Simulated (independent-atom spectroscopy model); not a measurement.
X-ray reflectivity of Ga₂O₃ / Al₂O₃

Model calculation of the specular X-ray reflectivity by Parratt recursion with Névot-Croce roughness and Henke factors; no beam divergence or background; θ is the grazing angle of incidence, not 2θ. Photon energy 17479.3 eV; layers from the top.

| layer | density (g/cm³) | thickness (nm) | roughness of its top (nm) |
| --- | --- | --- | --- |
| Ga₂O₃ | 5.01 | 22.6 | 0.75 |
| Al₂O₃ | 3.95 | substrate | 0.98 |

| θ (°) | log₁₀ R |
| --- | --- |
| 0.07 | -0.02 |
| 0.09 | -0.03 |
| 0.11 | -0.04 |
| 0.13 | -0.08 |
| 0.15 | -0.41 |
| 0.17 | -1.26 |
| 0.19 | -1.32 |
| 0.21 | -1.61 |
| 0.23 | -2.07 |
| 0.25 | -2.11 |
| 0.27 | -2.18 |
| 0.29 | -2.48 |
| 0.31 | -2.77 |
| 0.33 | -2.76 |
| 0.35 | -2.82 |
| 0.37 | -3.07 |
| 0.39 | -3.33 |
| 0.41 | -3.34 |
| 0.43 | -3.37 |
| 0.45 | -3.56 |
| 0.47 | -3.81 |
| 0.49 | -3.87 |
| 0.51 | -3.88 |
| 0.53 | -4.02 |
| 0.55 | -4.25 |
| 0.57 | -4.37 |
| 0.59 | -4.38 |
| 0.61 | -4.47 |
| 0.63 | -4.67 |
| 0.65 | -4.83 |
| 0.67 | -4.88 |
| 0.69 | -4.94 |
| 0.71 | -5.10 |
| 0.73 | -5.28 |
| 0.75 | -5.37 |
| 0.77 | -5.43 |
| 0.79 | -5.55 |
| 0.81 | -5.72 |
| 0.83 | -5.86 |
| 0.85 | -5.93 |
| 0.87 | -6.03 |
| 0.89 | -6.18 |
| 0.91 | -6.34 |
| 0.93 | -6.44 |
| 0.95 | -6.54 |
| 0.97 | -6.67 |
| 0.99 | -6.83 |
| 1.01 | -6.96 |
| 1.03 | -7.06 |
| 1.05 | -7.18 |

The reflectivity stays below one half from 0.15° on. Away from its ends the grid shows no minima deeper than 0.02 in log₁₀ R, and log₁₀ R is -7.2 at 1.05°.
